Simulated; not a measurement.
SnTe (rock salt, Fm-3m) under volume change, the unnamed program at the r²SCAN level (PAW), scaled uniformly.

```tsv
V (Å³/atom)	E − E(relaxed) (meV/atom)	P (GPa)	gap on the k-mesh (eV)
29.459	___	___	0.08
30.430	17.6	3.02	0.06
31.402	4.3	1.45	0.05
32.373	0.0	0.00	0.14
33.344	___	___	___
34.315	14.5	-2.28	0.31
35.286	31.1	-3.17	0.38
```

Fill in the missing entries.


- 33.344, E − E(relaxed) (meV/atom): 3.8
- 33.344, P (GPa): -1.23
- 33.344, gap on the k-mesh (eV): 0.23
- 29.459, E − E(relaxed) (meV/atom): 41.8
- 29.459, P (GPa): 5.02

What does a third-order Birch–Murnaghan fit give for V₀, B₀ and B′?

V₀ = 32.37 Å³/atom, B₀ = 43.8 GPa, B′ = 4.1.

The cell was relaxed with r²SCAN under the symmetry of its start. The volume moved by -29 % from the start of the relaxation. Scalar-relativistic: spin–orbit coupling is off, which matters for the gap with elements this heavy. The gaps are read on an 8×8×8 k-mesh. At the two smallest volumes the band edges have probably inverted, and bands may cross between the mesh points, so the small gaps there needn't be real.

Potentials: the later of the program's two PAW sets.
